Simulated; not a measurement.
# MgCdS4 and its competing phases

The calculation used DFT PBE, scalar-relativistic, plane waves, PAW. All cells share a 420 eV cutoff and Γ-centred k meshes spaced at most about 0.3 Å⁻¹ (about 0.25 or finer for metals, 2π included). No spin polarisation.

Energies over the elements count from the elements' standard structures at the same level, with no fitted energy shifts.

Temperature and zero-point effects are left out. The reference form of S is held partly by dispersion forces, which this level lacks.

The competitors are the elements and 16 reference phases of this chemical system (from databases or known types, among them Cd2S, CdS, CdS2, Mg15Cd, Mg2Cd, Mg3Cd, Mg5Cd, Mg7Cd), relaxed at the same level; other known phases may be missing.

The candidate was reached from: random cell.

```
Mg Cd S
1.0
     6.01761    0.00000    0.00000
     0.00000    6.01761    0.00000
     0.00000    0.00000    3.83764
Mg Cd S
1 1 4
Direct
  0.00000 0.00000 0.50000
  0.50000 0.50000 0.50000
  0.67353 0.00000 0.00000
  0.32647 0.00000 0.00000
  0.00000 0.32647 0.00000
  0.00000 0.67353 0.00000
```

The lowest competing mixture at this composition:

```json
{"phase": "S", "space group": "-", "source": "element", "share of atoms": "0.3333", "ΔE_f (eV/atom)": "-0.0011"}
{"phase": "CdS", "space group": "P6_3mc (No. 186)", "source": "COD", "share of atoms": "0.3333", "ΔE_f (eV/atom)": "-0.660"}
{"phase": "MgS", "space group": "Fm-3m (No. 225)", "source": "textbook type", "share of atoms": "0.3333", "ΔE_f (eV/atom)": "-1.444"}
```

The lowest database cell of S (-0.0011) lies slightly below the reference, hence the non-zero entry.

Problem. What are the hull's energy here, the candidate's formation energy and its margin?

Solution. The hull lies at -0.702 eV/atom, the weighted sum of the last column. The candidate has 0.032 eV/atom, which is 0.73 eV/atom above it. The candidate matches no cell in the subsets of the Crystallography Open Database and the Materials Project at hand. The margin is far too high for a likely synthesis. It holds S–S pairs (shortest 2.09 Å).
